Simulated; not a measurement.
**PaH2 in the fluorite structure**

Computed with an electronic-structure code (plane waves, PAW, 420 eV cutoff): PBE+U (U_eff = 7 eV on Pa 5f), scalar-relativistic, collinear spin, 10×10×10 k-mesh, Gaussian smearing of 0.05 eV; PAW files: the program's generated set soft_2.

```
Pa H
1.0
     0.00000    2.68984    2.68984
     2.68984    0.00000    2.68984
     2.68984    2.68984    0.00000
Pa H
1 2
Cartesian
  0.0000 0.0000 0.0000
  1.3449 1.3449 1.3449
  4.0348 4.0348 4.0348
```

The cell came from substitution into a structure type; whether the compound takes it is for experiment to say.

Magnetic state: ferromagnetic, site spin moments Pa 0.83 μB.

The pressure at this geometry is 4.2 GPa.

Which orbitals carry the states at the Fermi level, and how many states are there?

Within 0.1 eV of it: Pa 6d 94 % (shares among the projected shells). The density of states at the Fermi level is about 0.99 states/eV per cell, averaged over 0.3 eV.

Density of states (tetrahedra, averaged over 0.5 eV; states/eV per cell of 3 atoms; energy in eV from the Fermi level; projections on Löwdin-orthogonalised atomic orbitals, summed over sites):

| E | total | Pa 5f up | Pa 6d up | Pa 6d down | H 1s | Pa 5f down |
| --- | --- | --- | --- | --- | --- | --- |
| -7.60 | 0.2 | 0.0 | 0.0 | 0.0 | 0.1 | 0.0 |
| -7.10 | 0.6 | 0.0 | 0.1 | 0.1 | 0.2 | 0.0 |
| -6.60 | 1.0 | 0.0 | 0.2 | 0.2 | 0.4 | 0.0 |
| -6.10 | 1.6 | 0.0 | 0.4 | 0.4 | 0.7 | 0.0 |
| -5.60 | 0.7 | 0.0 | 0.1 | 0.2 | 0.3 | 0.0 |
| -5.10 | 1.2 | 0.1 | 0.2 | 0.2 | 0.5 | 0.0 |
| -4.60 | 2.8 | 1.2 | 0.2 | 0.3 | 0.9 | 0.0 |
| -4.10 | 1.6 | 0.8 | 0.1 | 0.1 | 0.5 | 0.0 |
| -3.60 | 0.2 | 0.0 | 0.0 | 0.0 | 0.1 | 0.0 |
| -3.10 | 0.1 | 0.0 | 0.0 | 0.0 | 0.0 | 0.0 |
| -2.60 | 0.3 | 0.0 | 0.1 | 0.1 | 0.0 | 0.0 |
| -2.10 | 0.6 | 0.0 | 0.3 | 0.2 | 0.0 | 0.0 |
| -1.60 | 0.8 | 0.0 | 0.4 | 0.4 | 0.0 | 0.0 |
| -1.10 | 0.8 | 0.0 | 0.4 | 0.3 | 0.0 | 0.0 |
| -0.60 | 0.7 | 0.0 | 0.3 | 0.3 | 0.0 | 0.0 |
| -0.10 | 1.0 | 0.0 | 0.5 | 0.4 | 0.0 | 0.0 |
| 0.40 | 1.0 | 0.0 | 0.4 | 0.5 | 0.0 | 0.0 |
| 0.90 | 1.3 | 0.1 | 0.5 | 0.5 | 0.0 | 0.1 |
| 1.40 | 1.5 | 0.2 | 0.5 | 0.6 | 0.0 | 0.2 |
| 1.90 | 1.9 | 0.7 | 0.4 | 0.4 | 0.0 | 0.3 |
| 2.40 | 3.9 | 2.0 | 0.4 | 0.4 | 0.0 | 0.9 |
| 2.90 | 8.3 | 4.7 | 0.3 | 0.3 | 0.0 | 2.7 |

With a Hubbard U or exact exchange the result depends on the state in which the open shell ends, and a lower one can't be excluded. Scalar-relativistic only: spin–orbit splittings of the heavy atoms' levels are missing. The order of the orbitals lowers the symmetry, along an axis that is one of several equivalent ones. Site moments are of spin, integrated over atomic spheres. Outside insulating oxides and halides a U of this size tends to overlocalise the f electrons and swell the cell by several per cent or more; the magnetism that it makes in a metal isn't a prediction either.

Time and hardware: of two timed runs behind this (inputs of 3 atoms), the shorter needed 9.5 s of wall time and the longer 23 s, on 2 threads of Arm Neoverse V1. For example: PBE+U single point, 9.5 s. Launch command: `dft run input.yaml --threads 2 --pin off --max-ram 3072MiB --backend cpu --events-out ev --progress --plain --runs-dir out`. The hosts were shared with other jobs. The program was a development build.
